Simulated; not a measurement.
Relaxed Mg₂Si (antifluorite type, space group Fm-3m):

```yaml
crystal:
  lattice:
    - [0.00000, 6.36442, 6.36442]
    - [3.18221, 0.00000, 3.18221]
    - [3.18221, 3.18221, 0.00000]
  atoms:
    - { symbol: Si, position: [0.00000, 0.00000, 0.00000] }
    - { symbol: Si, position: [0.50000, 0.00000, 0.00000] }
    - { symbol: Mg, position: [0.12500, 0.25000, 0.25000] }
    - { symbol: Mg, position: [0.62500, 0.25000, 0.25000] }
    - { symbol: Mg, position: [0.37500, 0.75000, 0.75000] }
    - { symbol: Mg, position: [0.87500, 0.75000, 0.75000] }
```

Two-dimensional scan of atom 5 (Mg, nearest neighbour Si at 2.756 Å; its periodic images, 4.5 Å or more away, move with it): u runs along (1.000, 0.000, 0.000), v along (0.000, 1.000, 0.000) (Cartesian). Cell and other atoms are fixed.

Computed with PBE (plane waves to 420 eV, PAW, scalar-relativistic). k mesh 7×7×7 (Γ-centred), Fermi-Dirac smearing 0.05 eV. Energies are smeared free energies. As the smearing reaches across the gap at some points, energies and forces of such displacements shift with the k mesh and the smearing. Mg2Si was relaxed with its symmetry unable to fall. The PAW data are the program's earlier set. The zero of ΔE is the undisplaced structure. Axes are in Å.

Problem. What ΔE (meV/cell) does the calculation give at all points of the grid u = -0.690, -0.460, -0.230, 0.000, 0.230, 0.460, 0.690 by v = -0.690, -0.460, -0.230, 0.000, 0.230, 0.460, 0.690?

Solution. ΔE (meV/cell), with u across and v down:

```tsv
v \ u	-0.690	-0.460	-0.230	0.000	0.230	0.460	0.690
-0.690	2455	1667	1222	1109	1317	1851	2726
-0.460	1678	972	577	470	639	1091	1851
-0.230	1237	585	222	115	251	639	1317
0.000	1108	472	115	0	115	470	1109
0.230	1278	621	244	115	222	577	1222
0.460	1754	1040	621	472	585	972	1667
0.690	2555	1754	1278	1108	1237	1678	2455
```

(A displaced cell: forces are minus the slopes of the energy, force constants its curvatures, and phonons follow from these.)
